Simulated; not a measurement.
A starting guess for AlPd in a hypothetical rocksalt structure:

```yaml
crystal:
  lattice:
    - [0.00000, 2.45513, 2.45513]
    - [2.45513, 0.00000, 2.45513]
    - [2.45513, 2.45513, 0.00000]
  atoms:
    - { symbol: Pd, position: [0.00000, 0.00000, 0.00000] }
    - { symbol: Al, position: [0.50000, 0.50000, 0.50000] }
```

Question: What pressure does PBE (plane waves, PAW) find here?

Answer: 19.4 GPa.

Question: Cell and atoms are relaxed under the start's symmetry. What changes?

Answer: The volume grows by 14.0 % and the energy changes by -111 meV/atom; space group Fm-3m. Structure at the end of this first relaxation, on a 12×12×12 k-mesh:
```yaml
crystal:
  lattice:
    - [0.00000, 2.56448, 2.56448]
    - [2.56448, 0.00000, 2.56448]
    - [2.56448, 2.56448, 0.00000]
  atoms:
    - { symbol: Pd, position: [0.00000, 0.00000, 0.00000] }
    - { symbol: Al, position: [0.50000, 0.50000, 0.50000] }
```

The start of the workflow was typed in or built on a structure type; neither database checked (COD, Materials Project) lists it. Its standing as an ambient phase is unchecked. The cell was relaxed with PBE under the symmetry of its start; its stability against distortions is not shown here. The run is not spin-polarised.

Potentials: the later of the program's two PAW sets.
